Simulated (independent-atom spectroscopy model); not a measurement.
# BaPr₂NiO₅: X-ray fluorescence

Material: BaPr₂NiO₅, density 6.93 g/cm³ (from a cell in the Crystallography Open Database). Calculated with the Sherman equation for a thick sample under monochromatic light: primary fluorescence only, ideal detector. Only a fixed set of main lines is modelled (Kα, Kβ; from Sc Lℓ, Lη, Lα, Lβ1-4,6,15, Lγ1-3; from Gd Mα and Mβ, which are rough), and Siegbahn partners within 80 eV are merged at their weighted mean. Lines under 1 keV or 0.3 % are left out.

Conditions: 20.216 keV photons, incidence 45°, take-off 45° from the surface.

```
energy (keV)  assignment  relative intensity  depth (μm)
       3.954       Ba Lℓ                0.67         2.3
       4.331       Ba Lη                0.35         2.8
       4.453       Pr Lℓ                 2.7         3.0
       4.465    Ba Lα1,2                23.0         3.0
       4.827      Ba Lβ1                16.4         3.6
       4.897    Ba Lβ3,4                10.9         3.7
       4.929       Pr Lη                 1.4         3.8
       5.031    Pr Lα1,2                92.1         4.0
       5.157   Ba Lβ2,15                 5.1         4.2
       5.489      Pr Lβ1                47.3         3.4
       5.497      Pr Lβ4                10.6         3.4
       5.531      Ba Lγ1                 2.5         3.5
       5.593      Pr Lβ3                16.7         3.6
       5.660      Pr Lβ6                0.66         3.2
       5.804    Ba Lγ2,3                 2.2         3.3
       5.851   Pr Lβ2,15                12.9         3.4
       6.327      Pr Lγ1                 5.7         2.4
       6.610    Pr Lγ2,3                 4.2         2.3
       7.472    Ni Kα1,2               100.0         2.8
       8.265    Ni Kβ1,3                17.1         3.5
```

The depth is the 1/e sampling depth of each line in this geometry.

Task: How do the shares of the listed intensity compare with the atomic fractions?

Result: Pr: 52.1 % of the intensity, 22.2 % of the atoms; Ni: 31.5 % of the intensity, 11.1 % of the atoms; Ba: 16.4 % of the intensity, 11.1 % of the atoms. Excitation, fluorescence yield and absorption in the matrix differ from line to line. No peak is listed for O (not excited, outside the range or under the cut).
